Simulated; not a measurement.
Crystals of one structure type (rock salt), relaxed and computed with LDA in a plane-wave PAW code.

| crystal | a (Å) | gap (eV) | B₀ by P(V) fit (GPa) | G_Hill (GPa) | electron conductivity mass (mₑ) | Θ_D (K) |
|---|---|---|---|---|---|---|
| LiCl | 4.964 | 6.48 | 40.8 | 27.5 | 0.42 | 459 |
| NaCl | 5.464 | 5.07 | 32.0 | 17.8 | 0.37 | 332 |
| KCl | 6.076 | 5.11 | 24.2 | 11.8 | 0.41 | 253 |
| RbH | 5.786 | 2.43 | 14.7 | 10.1 | 0.43 | 210 |
| RbCl | (withheld) | (withheld) | (withheld) | (withheld) | (withheld) | (withheld) |
| AgCl | 5.354 | 0.63 | 69.4 | 8.8 | 0.25 | 151 |
| RbBr | 6.668 | 4.16 | 18.4 | 8.1 | 0.34 | 148 |

**Question.** Fill in the missing entries.

**Answer.** 
- RbCl, a (Å): 6.378
- RbCl, gap (eV): 4.85
- RbCl, B₀ by P(V) fit (GPa): 21.8
- RbCl, G_Hill (GPa): 9.8
- RbCl, electron conductivity mass (mₑ): 0.39
- RbCl, Θ_D (K): 185

Standing as an ambient phase not checked: RbH, rock salt. All cells were relaxed under the symmetry of their starts (and spin orders); stability against distortions was not tested throughout. Rows with no word on spin ran without spin polarisation. Scalar-relativistic: spin–orbit coupling is off unless named, which matters more the heavier the elements.

Potentials: the later of the program's two PAW sets.
